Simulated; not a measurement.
Each is relaxed and computed with DFT-PBEsol with PAW potentials. Which is the only metal?
A) BAs, P6_422 (B on 3c, As on 3d)
B) B4C, R-3m (B on 18h, B on 18h, C on 6c, C on 3b)
C) NbB2, MoSi2 or CaC2 type
D) AlBN2, chalcopyrite

C, NbB2, MoSi2 or CaC2 type. NbB2: metal; BAs: gap 0.31 eV (indirect); B4C: gap 1.46 eV (indirect); AlBN2: gap 2.69 eV (direct). Constructed cells (a structure type filled with these elements, in neither database checked): NbB2, MoSi2 or CaC2 type; BAs, P6_422 (B on 3c, As on 3d). Typed or built start, not in the databases checked: AlBN2, chalcopyrite. Not the usual ambient phase: BAs, P6_422 (B on 3c, As on 3d). Standing as an ambient phase not checked: B4C, R-3m (B on 18h, B on 18h, C on 6c, C on 3b). All cells were relaxed under the symmetry of their starts (and spin orders); stability against distortions was not tested throughout. Rows with no word on spin ran without spin polarisation. Spin–orbit coupling is left out wherever it is not named.

Potentials: the earlier of the program's two PAW sets. The files were generated under PBE; for other functionals the program regenerates the frozen cores, and for LDA and PBEsol the local potential too.
